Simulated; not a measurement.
AlN (rock salt, Fm-3m) at seven volumes, the unnamed program at the PBE level (PAW), scaled uniformly. One row is withheld.

| V (Å³/atom) | P (GPa) | gap on the k-mesh (eV) |
|---|---|---|
| 7.672 | 28.63 | 5.15 |
| 7.925 | ? | ? |
| 8.178 | 8.14 | 4.73 |
| 8.431 | -0.01 | 4.44 |
| 8.684 | -7.02 | 4.16 |
| 8.937 | -13.05 | 3.90 |
| 9.190 | -18.24 | 3.65 |

Task: Fit the shown pressures and predict the withheld one.

Result: P = (3/2)B₀(x^(7/2) − x^(5/2))[1 + (3/4)(B′ − 4)(x − 1)] with x = (V₀/V)^(2/3). Least squares on the six rows gives V₀ = 8.431 Å³/atom, B₀ = 251 GPa, B′ = 4.00. At V = 7.925, x = 1.0421 and P = 17.58 GPa. The run itself gave 17.61 GPa.

Task: Do the same for the gap.

Result: A parabola in y = ln(V/V₀) gives E_g = 4.44 + (-8.5)y + (-10)y² eV; at y = -0.0619 that is 4.93 eV. The run gave 5.04 eV, so one smooth curve does not hold; the edges may move to other bands or points.

This is a known high-pressure phase of the composition, relaxed here to near zero pressure (8.431 Å³/atom) and then scaled to the other volumes, with no thermal motion. Symmetry was held in the PBE relaxation; whether a distortion lowers the energy is not shown.

Potentials: the later of the program's two PAW sets.
